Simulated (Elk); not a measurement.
The cell is COD entry 1008984, as deposited and not checked against the literature; nothing was relaxed.

A run on HoAs: DFT, AM05, all-electron APW+lo, Dirac cores, scalar-relativistic bands (Elk 11.2.3 with local patches). The input:

```
tasks
  0
  110
  115
  15

xctype
  30

rgkmax
  8.0

gmaxvr
  16.0

lmaxapw
  10

lmaxo
  7

lmaxi
  3

nrmtscf
  2.0

nempty
  8

epspot
  1e-06

epsengy
  1e-05

maxscl
  120

hmaxvr
  6.0

lradstp
  4

swidth
  0.003

reducebf
  0.5

spinpol
  .true.

tforce
  .true.

sppath
  './'

avec
  0.00000000000 5.45091500648 5.45091500648
  5.45091500648 0.00000000000 5.45091500648
  5.45091500648 5.45091500648 0.00000000000

atoms
  2
  'Ho.in'
  1
  0.500000000000 0.500000000000 0.500000000000   0.000 0.000 -0.500
  'As.in'
  1
  0.000000000000 0.000000000000 0.000000000000   0.000 0.000 0.000

ngridk
  9 9 9
```

Sphere radii set in the species files: As 2.32, Ho 2.71 bohr.

Messages:

```
Error(init0): requested spin-polarised run with spin-unpolarised
 exchange-correlation functional
```

Task: Can this result be used?

Result: No result was made: Error(init0): requested spin-polarised run with spin-unpolarised exchange-correlation functional.

Run time: the Elk run behind this (2 atoms in its input) lasted 0.02 s of wall time on one thread (processor not recorded).
